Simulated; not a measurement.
Question: Monolayer Hf2CO2 (M2XT2 MXene (fcc sites)-type, P-3m1 in the vacuum cell, 5 atoms) is relaxed with r²SCAN+D4 in a plane-wave PAW code. What in-plane lattice and thickness result?

Answer: a = 3.256 Å; 4.59 Å between the outermost nuclei.

Band gap: 1.27 eV (indirect). Valence-band maximum: at Γ. Ionisation potential (Kohn–Sham): 5.42 eV. Electron effective mass, in the valley at M: 0.26 along x, 2.0 along y (mₑ). Hole effective mass, in the valley at Γ: band 1: 0.43 mₑ; band 2: 0.18 mₑ. Electron effective mass with spin–orbit coupling, in the valley at M: 0.26 along x, 2.0 along y (mₑ). Hole effective mass with spin–orbit coupling, in the valley at Γ: 0.25 mₑ. Gap with spin–orbit coupling: 1.23 eV. Bader charges: O -1.34, Hf +2.42, C -2.16 e.

The layer was typed in or built on a layer type; whether it exists free-standing was not checked. The cell was relaxed with r²SCAN+D4 under the symmetry of its start; whether a distortion lowers the energy is not shown. The run is not spin-polarised. Scalar-relativistic: spin–orbit coupling is off unless named, which matters more the heavier the elements.

Potentials: the later of the program's two PAW sets.
